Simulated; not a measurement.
BaO:
```
CELL_PARAMETERS angstrom
      0.00000     2.71699     2.71699
      2.71699     0.00000     2.71699
      2.71699     2.71699     0.00000
ATOMIC_POSITIONS crystal
  Ba 0.00000 0.00000 0.00000
  O  0.50000 0.50000 0.50000
```

x, y and z are the axes in which the lattice vectors are written.

### Question
Give the high-frequency dielectric tensor and the Born effective charge tensors of the independent atoms from DFPT, plane-wave PAW LDA.

### Answer

ε∞:
```
4.28  0.00  0.00
0.00  4.28  0.00
0.00  0.00  4.28
```
Z* of atom 1 (Ba), rows: field, columns: displacement, in e:
```
2.80  0.00  0.00
0.00  2.80  0.00
0.00  0.00  2.80
```
Z* of atom 2 (O), rows: field, columns: displacement, in e:
```
-2.80   0.00   0.00
 0.00  -2.80   0.00
 0.00   0.00  -2.80
```

Space group Fm-3m (rock salt). The cell was relaxed with LDA under the symmetry of its start; phonons on a q-mesh show no instability. Spin–orbit coupling is left out wherever it is not named.

Potentials: the later of the program's two PAW sets.
